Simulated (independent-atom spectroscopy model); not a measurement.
Simulated: angle-resolved photoelectron peak ratio of a uniform film on a substrate, with effective attenuation lengths from TPP-2M inelastic mean free paths (nominal band gaps) corrected for elastic scattering by the single-scattering albedo, Dirac-Hartree-Slater cross sections, magic-angle geometry in the dipole approximation. Angles are from the surface normal. Film V (6 g/cm³) on Si (2.33 g/cm³), photon energy 9251.7 eV, peaks V 1s (film) and Si 1s (substrate).

Attenuation lengths: 4.93 nm for the film peak in the film, 8.94 nm for the substrate peak in the film and 12.1 nm in the substrate.

Question: The model is R = R∞·[1 − exp(−d/(L_f cos θ))]/exp(−d/(L_s cos θ)), with L_f and L_s the lengths of the film and substrate peaks in the film, and R∞ = 3.639 the ratio of the two bulk signals. How thick is the film?

| emission angle (°) | film/substrate ratio |
| --- | --- |
| 0 | 11.1 |
| 10 | 11.4 |
| 20 | 12.2 |
| 30 | 13.9 |
| 40 | 17.2 |
| 45 | 19.9 |
| 50 | 23.9 |
| 55 | 30.5 |

Answer: d = 11 nm. At normal emission 1 − exp(−d/L_f) = 0.893 and exp(−d/L_s) = 0.292, which gives R ≈ 11.1.
